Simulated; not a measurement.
A starting guess for MoPd:

```yaml
crystal:
  lattice:
    - [1.55663, -4.73324, 0.00000]
    - [1.55663, 4.73324, 0.00000]
    - [0.00000, 0.00000, 3.90681]
  atoms:
    - { symbol: Mo, position: [0.63900, 0.36100, 0.25000] }
    - { symbol: Pd, position: [0.91800, 0.08200, 0.25000] }
    - { symbol: Mo, position: [0.36100, 0.63900, 0.75000] }
    - { symbol: Pd, position: [0.08200, 0.91800, 0.75000] }
```

Q: What pressure and largest force component does PBEsol (plane waves, PAW) find here?

A: 26.7 GPa and 2.73 eV/Å.

Q: Cell and atoms are relaxed under the start's symmetry. What changes?

A: The volume grows by 2.9 % and the energy changes by -652 meV/atom; space group Cmcm. Structure at the end of this first relaxation, on an 11×11×9 k-mesh:
```yaml
crystal:
  lattice:
    - [1.31568, -5.22941, 0.00000]
    - [1.31568, 5.22941, 0.00000]
    - [0.00000, 0.00000, 4.30358]
  atoms:
    - { symbol: Mo, position: [0.67321, 0.32679, 0.25000] }
    - { symbol: Pd, position: [0.93077, 0.06923, 0.25000] }
    - { symbol: Mo, position: [0.32679, 0.67321, 0.75000] }
    - { symbol: Pd, position: [0.06923, 0.93077, 0.75000] }
```

The start of the workflow was typed in or built on a structure type; neither database checked (COD, Materials Project) lists it. Whether it is the stable phase at ambient conditions was not checked. Symmetry was held in the PBEsol relaxation; whether a distortion lowers the energy is not shown. No spin polarisation was allowed.

Potentials: the earlier of the program's two PAW sets. The files were generated under PBE; for other functionals the program regenerates the frozen cores, and for LDA and PBEsol the local potential too.
